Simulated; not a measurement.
**Does relaxation matter for the field gradients of AlN with Au replacing Al?**

Start: a supercell of AlN (wurtzite type, P6_3mc) built from a structure deposited in the COD (the entry's cell lengths or inner coordinates differ somewhat from later room-temperature determinations), with all atoms left at the host's positions.

```xyz
32
Lattice="6.2260 0.0000 0.0000 -3.1130 5.3919 0.0000 0.0000 0.0000 9.9620" Properties=species:S:1:pos:R:3 pbc="T T T"
Au    0.0000    1.7973    0.0000
Al    0.0000    1.7973    4.9810
Al   -1.5565    4.4932    0.0000
Al   -1.5565    4.4932    4.9810
Al    3.1130    1.7973    0.0000
Al    3.1130    1.7973    4.9810
Al    1.5565    4.4932    0.0000
Al    1.5565    4.4932    4.9810
Al    1.5565    0.8986    2.4905
Al    1.5565    0.8986    7.4715
Al    0.0000    3.5946    2.4905
Al    0.0000    3.5946    7.4715
Al    4.6695    0.8986    2.4905
Al    4.6695    0.8986    7.4715
Al    3.1130    3.5946    2.4905
Al    3.1130    3.5946    7.4715
N     0.0000    1.7973    1.8928
N     0.0000    1.7973    6.8738
N    -1.5565    4.4932    1.8928
N    -1.5565    4.4932    6.8738
N     3.1130    1.7973    1.8928
N     3.1130    1.7973    6.8738
N     1.5565    4.4932    1.8928
N     1.5565    4.4932    6.8738
N     1.5565    0.8986    4.3833
N     1.5565    0.8986    9.3643
N     0.0000    3.5946    4.3833
N     0.0000    3.5946    9.3643
N     4.6695    0.8986    4.3833
N     4.6695    0.8986    9.3643
N     3.1130    3.5946    4.3833
N     3.1130    3.5946    9.3643
```

Atom numbers follow the list; atoms alike are taken as one site, whose name carries the number of the first.

Computed with an electronic-structure code: DFT, PBE, plane waves and PAW, scalar-relativistic, 420 eV cutoff, Γ-centred 4×4×2 k-points, Fermi–Dirac smearing 0.01 eV.

The largest force at the start is 6.4 eV/Å. Relaxing the ions at fixed cell moves them by 0.403 Å at most (atom 17, N) and 0.109 Å rms.

```csv
site,atom,moved (Å),first shell before,first shell after,V_zz before (10²¹ V/m²),η before
Au,1,0.174,4 N at 1.89 Å,4 N at 2.12–2.15 Å,5.10,0.00
Al2,2,0.074,4 N at 1.89 Å,4 N at 1.89–1.92 Å,0.17,0.00
Al3,3,0.014,4 N at 1.89 Å,4 N at 1.87–1.89 Å,-0.51,0.70
Al4,4,0.013,4 N at 1.89 Å,4 N at 1.87–1.89 Å,0.24,0.22
Al9,9,0.065,4 N at 1.89 Å,4 N at 1.85–1.89 Å,0.39,0.17
Al10,10,0.094,4 N at 1.89 Å,4 N at 1.88 Å,0.44,0.09
N17,17,0.403,"1 Au at 1.89 Å, 3 Al at 1.89 Å","3 Al at 1.85 Å, 1 Au at 2.12 Å; also 1 Al at 2.61 Å",4.11,0.00
N20,20,0.035,4 Al at 1.89 Å,4 Al at 1.87–1.88 Å,0.14,0.72
N25,25,0.056,4 Al at 1.89 Å,4 Al at 1.87–1.89 Å,0.16,0.08
N26,26,0.203,"3 Al at 1.89 Å, 1 Au at 1.89 Å","3 Al at 1.87–1.88 Å, 1 Au at 2.15 Å",4.07,0.05
```

Q: How do the gradients change?

A: 

| site | atom | V_zz after | η after | change of V_zz |
| --- | --- | --- | --- | --- |
| Au | 1 | -39.4 | 0.00 | -44.49 |
| Al2 | 2 | 1.09 | 0.00 | +0.92 |
| Al3 | 3 | -1.25 | 0.60 | -0.74 |
| Al4 | 4 | 0.15 | 0.68 | -0.09 |
| Al9 | 9 | -1.14 | 0.48 | – |
| Al10 | 10 | 1.02 | 0.12 | +0.58 |
| N17 | 17 | 2.63 | 0.00 | -1.48 |
| N20 | 20 | -0.66 | 0.05 | – |
| N25 | 25 | -0.78 | 0.03 | -0.94 |
| N26 | 26 | 7.35 | 0.11 | +3.28 |

The largest change of V_zz along a kept axis is on Au, from 5.10 to -39.4. Small gradients that grow severalfold: Al2 (0.17 to 1.09). In per cent, |V_zz| changes by -36 to +81 on N (all sites that start above 2, bar those whose gradient vanishes or changes sign or whose main axis turns by over 40°). Where |V_zz| stays above 0.1 and the axes keep their order, η moves most on Al4, from 0.22 to 0.68. V_zz changes sign on Au (same axis), N25 (same axis). On Al9, N20, N19 (not all in the table) the largest principal value lies along another axis in the second run, so the two V_zz can't be compared directly. The table leaves out 6 of the 16 sites, with |V_zz| up to 0.75; their tensors move by 0.54 at most along any direction. The statements above cover all sites. The host's own positions weren't relaxed first, so part of the change far from the defect can be the host's relaxation.

The run isn't spin-polarised, and a state with spin may lie lower. The defect repeats with the cell of 32 atoms, so it feels its images: sites between two images don't show the values beside a lone defect, and zeros or small values of η there can come from the images' arrangement. Al and N carry a gradient in the pure host already, so the values there aren't the defect's effect alone. The defect cell has no gap above 0.1 eV on its mesh, so the values can hang on the smearing and the k-mesh. Spin–orbit coupling is left out, which by the program's warning shifts gradients at and beside heavy atoms such as Au by some per cent, and by up to a factor of two.
Before: The cell keeps the host's lattice, where the PBE pressure is 12 GPa. The neighbours have not yet relaxed around the defect (largest force 6.4 eV/Å), so the values at and beside it are those of a strained start, not of the defect in a real crystal.
After: The relaxation keeps the site symmetry 3m of the start, so the impurity can move only along its axis; a distortion that would localise the partly filled state isn't explored. The cell keeps the host's lattice, where the PBE pressure is 9 GPa.

Of two timed runs behind this (inputs of 32 atoms), the shorter took 44 s of wall time and the longer 2.6 min, on one thread of Arm Neoverse V1. Launch command: `dft run input.yaml --threads 1 --pin off --max-ram 3072MiB --backend cpu --events-out ev --progress --plain --runs-dir out`. The machines were shared with other jobs. The program was a development build.
